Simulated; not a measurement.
Monolayer WGe2P4 (MA2Z4 (prismatic core, outer Z over the empty site)-type, P-6m2 in the vacuum cell, 7 atoms) under equal strain ε along x and y, atoms relaxed, plane-wave PAW PBE. Strained cells keep size and symmetry, so buckling is not allowed; words on stability below refer to the unstrained layer.

```tsv
ε (%)	tension xx (N/m)
-4	-11.68
-2	-5.47
0	-0.01
2	?
4	8.84
```

Fit the shown tensions and predict the withheld one.

A parabola gives σ = 0.00 + 256.4ε + (-886)ε² N/m, whose slope estimates C11 + C12. At ε = 0.02 that is 4.77 N/m. The run itself gave 4.77 N/m.

The layer was typed in or built on a layer type; whether it exists free-standing was not checked. The PBE relaxation kept the symmetry of its start; its stability against distortions is not shown here. The run is not spin-polarised. Scalar-relativistic: spin–orbit coupling is off unless named, which matters more the heavier the elements.

Potentials: the later of the program's two PAW sets.
